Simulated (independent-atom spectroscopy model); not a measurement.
**La₂C₃: X-ray fluorescence**

Material: La₂C₃, density 6.064 g/cm³ (from a DFT-relaxed cell). Calculated with the Sherman equation for a thick sample under monochromatic light: primary fluorescence only, ideal detector. Only a fixed set of main lines is modelled (Kα, Kβ; from Sc Lℓ, Lη, Lα, Lβ1-4,6,15, Lγ1-3; from Gd Mα and Mβ, which are rough), and Siegbahn partners within 80 eV are merged at their weighted mean. Lines under 1 keV or 0.3 % are left out.

Input settings:

```yaml
task: "xrf"
elements: ["La", "C"]
counts: [2, 3]
density: 6.064   # g/cm^3
photon_energy: 17.479   # keV
incidence_angle: 45   # deg
take_off_angle: 45   # deg
```

Conditions: 17.479 keV photons, incidence 45°, take-off 45° from the surface.

```
energy (keV)  assignment  relative intensity  depth (μm)
       4.121       La Lℓ                 3.0         2.8
       4.529       La Lη                 1.5         3.5
       4.649    La Lα1,2               100.0         3.7
       5.042      La Lβ1                69.9         4.4
       5.062      La Lβ4                15.5         4.4
       5.143      La Lβ3                24.6         4.6
       5.212      La Lβ6                 1.1         4.7
       5.384   La Lβ2,15                22.4         5.1
       5.792      La Lγ1                 6.3         2.4
       6.069    La Lγ2,3                 4.1         2.0
```

The depth is the 1/e sampling depth of each line in this geometry.

No peak is listed for C: its lines are not excited, lie outside the range or fall under the cut.
